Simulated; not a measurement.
Level of theory: DFT, PBEsol, scalar-relativistic, no spin polarisation; plane waves to 600 eV with PAW datasets, Γ-centred 6×6×4 mesh, 0.05 eV Gaussian smearing; PAW files: the program's generated set soft_2.

The calculation on XF2, where X is one element, gave:

```yaml
Space_group: P-3m1 (No. 164)
Conventional_cell: a = 4.295 Å, b = 4.295 Å, c = 6.739 Å, α = 90.00°, β = 90.00°, γ = 120.00°
Volume: 35.88 Å³/atom
Band_gap: 5.34 eV
Smallest_direct_gap: 5.50 eV
Formation_energy_from_the_elements_0_K_uncorrected: -3.58 eV/atom
```

Sites: X on 1a, F on 2d.

Which element is X?
A. Ac
B. Th
C. Ra
D. Fr

C. X is Ra, so the compound is RaF2.

The start was a prototype's sites filled with these elements. The Crystallography Open Database lists the compound in space group Fm-3m, so this is a trial structure.

Semilocal functionals underestimate band gaps, commonly by a third or more. For elements this heavy, spin–orbit coupling would shift levels and gaps; it isn't included here. The program warned that the potential is rough where the density is thin (voids or gaps), so long spacings are poorly fixed. The structure is built of weakly bound layers, and this functional has no dispersion term, so their spacing and all that hangs on it (volume, the soft elastic constants, low modes, dielectric constants) are poorly given.

Wall-clock times with 3 atoms in the input, where recorded: PBEsol single point, 15 s; PBEsol fixed-volume relaxation (4 runs), 15 to 18 s each. They ran on 4 threads of Arm Neoverse N1. The times give a sense of scale, and aren't a controlled comparison. The hosts were shared, and the program was a development build.
